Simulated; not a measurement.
Rigid (100) slab of Sr, space group Im-3m (No. 229):

```
Sr
1.0
     4.66990    0.00000    0.00000
     0.00000    4.66990    0.00000
     0.00000    0.00000   24.00486
Sr
4
Direct
  0.50000 0.50000 0.35410
  0.00000 0.00000 0.45137
  0.50000 0.50000 0.54460
  0.00000 0.00000 0.64618
```

These are results of DFT PBEsol, scalar-relativistic, plane waves, PAW, not measurements. Plane waves to 420 eV, a k mesh through Γ of 6×6×1 on the computed 5-atom cell and Gaussian smearing (0.10 eV); no spin polarisation. A dipole correction removes the field between periodic images along c.

An adatom of Ga is held over the places (i/4, j/4) of the 1×1 surface cell, counted from the highest atom (Sr), and only its height relaxes; one adatom per 21.8 Å².

Heights over the highest slab atom in Å:

```
i j=0   j=1   j=2   j=3
0  3.20  2.87  2.16  2.87
1  2.87  2.55  1.54  2.55
2  2.16  1.54  0.58  1.54
3  2.87  2.55  1.54  2.55
```

Q: Among these places, where is the adatom most and least stable, and how far apart in energy?

A: Lowest at (i, j) = (2, 2); highest at (0, 0), 1.74 eV above. All energies in eV:

```
i j=0   j=1   j=2   j=3
0  1.74  1.58  1.18  1.58
1  1.58  1.41  0.88  1.41
2  1.18  0.88  0.00  0.88
3  1.58  1.41  0.88  1.41
```

The reference crystal is the bcc form of Sr, which isn't its usual structure.

Wall-clock times, where recorded: PBEsol cell relaxation, 3.1 s on one thread of Intel Xeon 6975P-C (Granite Rapids); PBEsol relaxation (7 runs, 4 to 5 atoms), 31 s to 1.7 min each on one thread (processor not recorded). The times give a sense of scale, and aren't a controlled comparison. Some hosts were shared, and the program was a development build.
